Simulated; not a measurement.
Input:

TiB2:
```yaml
crystal:
  lattice:
    - [0.00000, 2.54802, 2.54802]
    - [2.54802, 0.00000, 2.54802]
    - [2.54802, 2.54802, 0.00000]
  atoms:
    - { symbol: Ti, position: [0.00000, 0.00000, 0.00000] }
    - { symbol: B, position: [0.25000, 0.25000, 0.25000] }
    - { symbol: B, position: [0.75000, 0.75000, 0.75000] }
```

This is the PBE-relaxed structure.

Task: All from PBE (plane waves, PAW), unless another level is named. Give the electronic character.

Result: metallic (no gap).

Task: Next, the density of states at the Fermi level?

Result: 0.42 states/eV per atom (mean over ±0.08 eV).

Task: What about the formation energy from the elements (no fitted shifts)?

Result: 0.66 eV/atom.

Space group Fm-3m (fluorite). The cell is a constructed one: a structure type filled with these elements; neither database checked (COD, Materials Project) lists it. It is not the phase usual at ambient conditions (space group No. 191). The PBE relaxation kept the symmetry of its start. At this level the phase is dynamically unstable (imaginary phonons). The run is not spin-polarised. The references are the lowest solids computed at this level, not always the standard phases.

Potentials: the later of the program's two PAW sets.
